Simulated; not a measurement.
Cr2C:
```
CELL_PARAMETERS angstrom
      3.07723     0.00000     0.00000
      0.00000     3.07723     0.00000
      0.00000     0.00000     5.62602
ATOMIC_POSITIONS crystal
  Cr 0.00000 0.00000 0.00000
  Cr 0.50000 0.50000 0.00000
  Cr 0.50000 0.00000 0.35570
  Cr 0.00000 0.50000 0.64430
  C  0.50000 0.00000 0.71705
  C  0.00000 0.50000 0.28295
```

Relaxed with PBEsol. Special points in fractions of this cell's reciprocal vectors: Γ (0.000, 0.000, 0.000); X (0.000, 0.500, 0.000); M (0.500, 0.500, 0.000); Z (0.000, 0.000, 0.500); R (0.000, 0.500, 0.500); A (0.500, 0.500, 0.500).

Problem. List the band energies nearest the Fermi level at these points for DFT-PBEsol with PAW potentials.

Solution. In eV from the Fermi level; about four levels below and three above (degenerate sets whole), none deeper than 8.9 eV; points with the same levels are listed once.

```json
[
 {"k": "Γ", "below": "-1.22 -1.22 -0.66 -0.24", "above": "0.34 1.19 1.19"},
 {"k": "X", "below": "-1.55 -1.55 -0.23 -0.23", "above": "0.18 0.18 0.64 0.64"},
 {"k": "M", "below": "-2.50 -2.50 -1.63 -1.63", "above": "0.02 0.02 0.53 0.53"},
 {"k": "Z", "below": "-2.14 -1.17 -1.17 -0.76", "above": "0.15 0.43 0.59 0.59"},
 {"k": "R", "below": "-1.02 -1.02 -0.68 -0.68", "above": "0.04 0.04 0.83 0.83"},
 {"k": "A", "below": "-2.93 -2.93 -2.40 -2.40", "above": "0.25 0.25 0.52 0.52"}
]
```

Space group P4/nmm. A made-up cell: these elements were put on the sites of a structure type; neither database checked (COD, Materials Project) lists it. Whether it is the stable phase at ambient conditions was not checked. Symmetry was held in the PBEsol relaxation; of distortions, only those at the zone centre were tested. The workflow began spin-polarised and lost its moments.

Potentials: the earlier of the program's two PAW sets. The files were generated under PBE; for other functionals the program regenerates the frozen cores, and for LDA and PBEsol the local potential too.
